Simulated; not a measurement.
K₂PdBr₄ (space group P4/mmm)

```xyz
7
Lattice="7.4495 0.0000 0.0000 0.0000 7.4495 0.0000 0.0000 0.0000 4.2950" Properties=species:S:1:pos:R:3 pbc="T T T"
K      0.0000     3.7248     2.1475
K      3.7248     0.0000     2.1475
Pd     0.0000     0.0000     0.0000
Br     5.7103     5.7103     0.0000
Br     1.7392     1.7392     0.0000
Br     1.7392     5.7103     0.0000
Br     5.7103     1.7392     0.0000
```

Equation-of-state scan: isotropic scaling of the cell above, V₀ being its volume. The atoms relax within the cell's symmetry.

Level of theory: r2SCAN (plane waves to 500 eV, PAW, scalar-relativistic). k mesh 5×5×8 (Γ-centred), Fermi-Dirac smearing 0.05 eV. The energy includes the smearing's −TS. Compression counts positive. With the shape held, the modulus is that of even scaling; a crystal free to change shape is softer. K2PdBr4 is run without spin polarisation and with no Hubbard U. K2PdBr4 was relaxed with its symmetry unable to fall. The zero of ΔE is the relaxed starting cell.

```json
[
 {"V (Å³/atom)": "28.602", "ΔE (meV/atom)": "withheld"},
 {"V (Å³/atom)": "29.692", "ΔE (meV/atom)": "30.4"},
 {"V (Å³/atom)": "30.781", "ΔE (meV/atom)": "15.7"},
 {"V (Å³/atom)": "31.871", "ΔE (meV/atom)": "6.5"},
 {"V (Å³/atom)": "32.961", "ΔE (meV/atom)": "1.5"},
 {"V (Å³/atom)": "34.050", "ΔE (meV/atom)": "0.0"},
 {"V (Å³/atom)": "35.140", "ΔE (meV/atom)": "1.3"},
 {"V (Å³/atom)": "36.230", "ΔE (meV/atom)": "4.9"},
 {"V (Å³/atom)": "37.319", "ΔE (meV/atom)": "10.3"},
 {"V (Å³/atom)": "38.409", "ΔE (meV/atom)": "17.1"},
 {"V (Å³/atom)": "39.498", "ΔE (meV/atom)": "25.2"}
]
```

Question: Fit a third-order Birch-Murnaghan form (E₀, V₀, B₀, B₀′ free) to the given rows and predict ΔE at V = 28.602.

Answer: Least squares on the 10 given rows: ΔE = E₀ + (9V₀B₀/16)·y²·[2 + (B₀′ − 4)y], y = (V₀/V)^(2/3) − 1, with V₀ = 34.047 Å³/atom, B₀ = 12.88 GPa (160.2 GPa = 1 eV/Å³; the term in eV is multiplied by 1000), B₀′ = 5.69, E₀ = -0.01 meV/atom; root-mean-square residual 0.03 meV/atom. At 28.602 the fit gives 51.6 meV/atom; the calculation gives 51.7 meV/atom, so the extrapolation is off by -0.1 (-0.2 %). For the pressure the fit gives 3.68 GPa against the computed 3.73 GPa.

(A scan under strain: stresses follow from slopes of the energy per volume, elastic moduli from its curvatures.)
